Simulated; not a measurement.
Ta$_{2}$Se:
```cif
data_Se2Ta4
_chemical_formula_sum 'Ta4 Se2'
_space_group_name_H-M_alt 'P 1'
_space_group_IT_number 1
_cell_length_a 3.38930
_cell_length_b 3.38930
_cell_length_c 10.67242
_cell_angle_alpha 90.000
_cell_angle_beta 90.000
_cell_angle_gamma 90.000
loop_
_space_group_symop_operation_xyz
  'x, y, z'
loop_
_atom_site_label
_atom_site_type_symbol
_atom_site_fract_x
_atom_site_fract_y
_atom_site_fract_z
_atom_site_occupancy
Ta1 Ta 0.50000 0.00000 0.77583 1
Ta2 Ta 0.00000 0.50000 0.22417 1
Ta3 Ta 0.00000 0.50000 0.92851 1
Ta4 Ta 0.50000 0.00000 0.07149 1
Se1 Se 0.00000 0.50000 0.65920 1
Se2 Se 0.50000 0.00000 0.34080 1
```

Relaxed with PBE.

Q: Which orbitals make up the states near the Fermi level in PBE in a plane-wave PAW code?

A: Within 0.5 eV of the Fermi level: Ta 5d 84 %, Se 4p 8 %. Projections are on Löwdin-orthogonalised atomic valence shells; empty p or d shells of many metals are not among them.

Q: Tabulate the density of states.

A: States/eV per cell of 6 atoms, in 0.25 eV bins, energy from the Fermi level.

| E (eV) | total | Ta 5d | Se 4p | Ta 6s |
|---|---|---|---|---|
| -7.85 | 0.00 | 0.00 | 0.00 | 0.00 |
| -7.60 | 0.05 | 0.00 | 0.01 | 0.03 |
| -7.35 | 0.68 | 0.08 | 0.26 | 0.29 |
| -7.10 | 1.93 | 0.31 | 0.92 | 0.59 |
| -6.85 | 2.36 | 0.39 | 1.09 | 0.72 |
| -6.60 | 2.42 | 0.42 | 1.18 | 0.66 |
| -6.35 | 2.51 | 0.48 | 1.37 | 0.52 |
| -6.10 | 3.67 | 0.78 | 2.15 | 0.54 |
| -5.85 | 2.64 | 0.59 | 1.60 | 0.31 |
| -5.60 | 3.63 | 0.99 | 2.17 | 0.35 |
| -5.35 | 3.80 | 1.21 | 2.02 | 0.44 |
| -5.10 | 4.03 | 1.35 | 1.91 | 0.62 |
| -4.85 | 4.55 | 1.48 | 2.25 | 0.58 |
| -4.60 | 3.10 | 0.91 | 1.71 | 0.29 |
| -4.35 | 3.62 | 1.25 | 1.89 | 0.31 |
| -4.10 | 3.89 | 1.76 | 1.64 | 0.34 |
| -3.85 | 4.67 | 2.23 | 1.93 | 0.37 |
| -3.60 | 4.65 | 2.39 | 1.93 | 0.22 |
| -3.35 | 3.95 | 2.19 | 1.42 | 0.23 |
| -3.10 | 5.43 | 3.35 | 1.51 | 0.42 |
| -2.85 | 3.49 | 2.07 | 1.14 | 0.18 |
| -2.60 | 2.51 | 1.79 | 0.43 | 0.20 |
| -2.35 | 5.40 | 4.30 | 0.59 | 0.32 |
| -2.10 | 6.08 | 4.40 | 0.91 | 0.45 |
| -1.85 | 6.62 | 5.50 | 0.57 | 0.27 |
| -1.60 | 5.13 | 4.40 | 0.39 | 0.15 |
| -1.35 | 5.31 | 4.54 | 0.31 | 0.21 |
| -1.10 | 5.75 | 4.91 | 0.31 | 0.23 |
| -0.85 | 3.83 | 3.27 | 0.26 | 0.09 |
| -0.60 | 2.01 | 1.61 | 0.20 | 0.04 |
| -0.35 | 1.96 | 1.67 | 0.20 | 0.03 |
| -0.10 | 2.55 | 2.18 | 0.19 | 0.07 |
| 0.15 | 5.82 | 4.85 | 0.50 | 0.12 |
| 0.40 | 3.46 | 2.83 | 0.27 | 0.09 |
| 0.65 | 4.90 | 3.80 | 0.51 | 0.23 |
| 0.90 | 4.53 | 3.41 | 0.52 | 0.26 |
| 1.15 | 3.36 | 2.48 | 0.50 | 0.16 |
| 1.40 | 3.29 | 2.46 | 0.53 | 0.13 |
| 1.65 | 3.43 | 2.59 | 0.54 | 0.13 |
| 1.90 | 4.44 | 3.46 | 0.60 | 0.14 |
| 2.15 | 4.88 | 3.69 | 0.71 | 0.16 |
| 2.40 | 7.07 | 5.44 | 0.84 | 0.30 |
| 2.65 | 7.25 | 5.73 | 0.67 | 0.36 |
| 2.90 | 9.27 | 7.45 | 0.70 | 0.54 |
| 3.15 | 7.92 | 6.36 | 0.56 | 0.55 |
| 3.40 | 3.99 | 3.13 | 0.32 | 0.31 |

Space group P4/nmm. The workflow started from a Materials Project entry (that database holds measured and hypothetical structures alike); the Crystallography Open Database files this formula in space group No. 129, but the cells were not matched. Its standing as an ambient phase is unchecked. The cell was relaxed with PBE under the symmetry of its start; its stability against distortions is not shown here. The run is not spin-polarised. A crystal of weakly bound layers computed without a dispersion correction: the cell and the soft elastic constants depend strongly on that. Scalar-relativistic: spin–orbit coupling is off unless named, which matters more the heavier the elements.

Potentials: the later of the program's two PAW sets.
